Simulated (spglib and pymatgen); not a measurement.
```cif
data_N4
_chemical_formula_sum 'N4'
_space_group_name_H-M_alt 'P63/mmc'
_space_group_IT_number 194
_space_group_name_Hall '-P 6c 2c'
_cell_length_a 4.16723
_cell_length_b 4.16723
_cell_length_c 7.00600
_cell_angle_alpha 90.000
_cell_angle_beta 90.000
_cell_angle_gamma 120.000
loop_
_atom_site_label
_atom_site_type_symbol
_atom_site_symmetry_multiplicity
_atom_site_Wyckoff_symbol
_atom_site_fract_x
_atom_site_fract_y
_atom_site_fract_z
_atom_site_occupancy
N1 N 4 f 0.33333 0.66667 0.17107 1
```

Question: How many optical modes are there at Γ, of which symmetry, and which show in IR and Raman spectra?

Answer: Point group 6/mmm, 4 atoms in the primitive cell, 12 modes. Γ = A1g + B1g + E1g + E2g + A2u + B2u + E1u + E2u. Acoustic: A2u + E1u. IR active: none. Raman active: A1g + E1g + E2g. Silent: B1g + B2u + E2u. (Labels as in phonopy's character tables, standard setting.)

Coordinates from mp-672233 of the Materials Project (computed, not measured). Worked out with spglib and pymatgen to 0.01 Å.
